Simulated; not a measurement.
Ge2BN in space group R3m (No. 160; B on 3a, N on 3a, Ge on 3a, Ge on 3a) at seven volumes, plane-wave PAW LDA, shape and atoms relaxed at each. One row is withheld.

| V (Å³/atom) | P (GPa) |
|---|---|
| 11.711 | 14.14 |
| 12.098 | 8.64 |
| 12.484 | ? |
| 12.870 | -0.01 |
| 13.256 | -3.35 |
| 13.642 | -6.13 |
| 14.028 | -8.41 |

Problem. Fit the shown pressures and predict the withheld one.

Solution. Third-order Birch–Murnaghan: P = (3/2)B₀(x^(7/2) − x^(5/2))[1 + (3/4)(B′ − 4)(x − 1)] with x = (V₀/V)^(2/3). Least squares on the six rows gives V₀ = 12.869 Å³/atom, B₀ = 120.1 GPa, B′ = 4.75. At V = 12.484, x = 1.0205 and P = 3.92 GPa. The run itself gave 3.97 GPa.

The start of the workflow was typed in or built on a structure type; neither database checked (COD, Materials Project) lists it. Whether it is the stable phase at ambient conditions was not checked. The cell was relaxed with LDA under the symmetry of its start; its stability against distortions is not shown here. Its formation energy is positive at this level, so the cell may be metastable or incomplete.

Potentials: the earlier of the program's two PAW sets. The files were generated under PBE; for other functionals the program regenerates the frozen cores, and for LDA and PBEsol the local potential too.
